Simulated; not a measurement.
## MoSi2-type CmF2

Computed with an electronic-structure code (plane waves, PAW, 420 eV cutoff): PBEsol, scalar-relativistic, collinear spin, 14×14×14 k-mesh, Gaussian smearing of 0.05 eV; PAW files: the program's generated set soft_2.

```cif
data_structure
_symmetry_space_group_name_H-M 'P 1'
_symmetry_Int_Tables_number 1
_cell_length_a 4.3417
_cell_length_b 4.3417
_cell_length_c 4.3417
_cell_angle_alpha 135.490
_cell_angle_beta 135.490
_cell_angle_gamma 64.770
_cell_volume 39.65
loop_
_atom_site_label
_atom_site_type_symbol
_atom_site_fract_x
_atom_site_fract_y
_atom_site_fract_z
_atom_site_occupancy
Cm1 Cm 0.00000 0.00000 0.00000 1
F1 F 0.33781 0.33781 0.00000 1
F2 F 0.66219 0.66219 0.00000 1
```

The structure was built from a prototype; whether the compound forms in it isn't claimed.

Magnetic state: ferromagnetic, site spin moments Cm 6.14 μB.

The cell above was scaled in volume, and shape and atoms were relaxed at each volume within its symmetry. Energies are counted from the cell above.

| V (Å³/atom) | ΔE (meV/atom) | P (GPa) | largest moment (μB) |
| --- | --- | --- | --- |
| 12.69 | 6.8 | 4.4 | 6.09 |
| 12.95 | 1.6 | 2.1 | 6.12 |
| 13.22 | 0.0 | 0.0 | 6.14 |
| 13.48 | 1.5 | -1.8 | 6.16 |
| 13.75 | 5.9 | -3.3 | 6.18 |

(1) What do the points give for the equilibrium volume, the bulk modulus and its pressure derivative (third-order Birch–Murnaghan)?

Answer:

(1) V0 = 13.22 Å³/atom, B0 = 96 GPa, B0′ isn't fixed: the energies give 4.5, and a fit of the pressures differs by over 0.35.

B0·V0 = 95.9 GPa × 13.22 Å³ = 7.91 eV/atom sets the scale: near the minimum ΔE ≈ ½ B0 V0 x², with x = V/V0 − 1, and a pressure of 1.0 GPa squeezes the volume by about 1 %. At the ends of the curve: x = −4.0 % predicts 6.3 meV/atom and the run gives 6.8; x = +4.0 % predicts 6.3 meV/atom and the run gives 5.9. The curve is steeper than the parabola on the compressed side and flatter on the expanded side: the bulk modulus rises with pressure.

For elements this heavy, spin–orbit coupling would shift levels and gaps; it isn't included here. Site moments are of spin, integrated over atomic spheres. No antiparallel order was tried.

A lower state of the open shells can't be excluded. The run is a metal.

Time and hardware: 5 of the runs behind this (inputs of 3 atoms) took 21 to 38 s of wall time each (median 35 s), on 4 threads (processor not recorded). The program was a development build.
